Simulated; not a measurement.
W:
```xyz
2
Lattice="3.0913 0.0000 0.0000 -1.5456 2.6771 0.0000 0.0000 0.0000 30.0000" Properties=species:S:1:pos:R:3 pbc="T T F"
W      0.0000     1.7848    14.1508
W      1.5456     0.8924    15.8492
```
The layer is periodic in x and y and isolated along z.

Relaxed with PBE.

Decompose the optical modes at Γ and say which are infrared and Raman allowed.

Point group -3m: A1g + Eg. Infrared: none. Raman: A1g, Eg.

Assign frequencies (DFPT, plane-wave PAW PBE).

Eg 105, A1g 247 cm⁻¹.

Space group P-3m1 (buckled honeycomb). The layer was typed in or built on a layer type; whether it exists free-standing was not checked. Symmetry was held in the PBE relaxation; its stability against distortions is not shown here. The workflow began spin-polarised and lost its moments. As this level gives no gap, phonon frequencies hold no LO–TO term and depend on the k-mesh and smearing (Fermi–Dirac, 0.1 eV here). Spin–orbit coupling is left out wherever it is not named.

Potentials: the later of the program's two PAW sets.
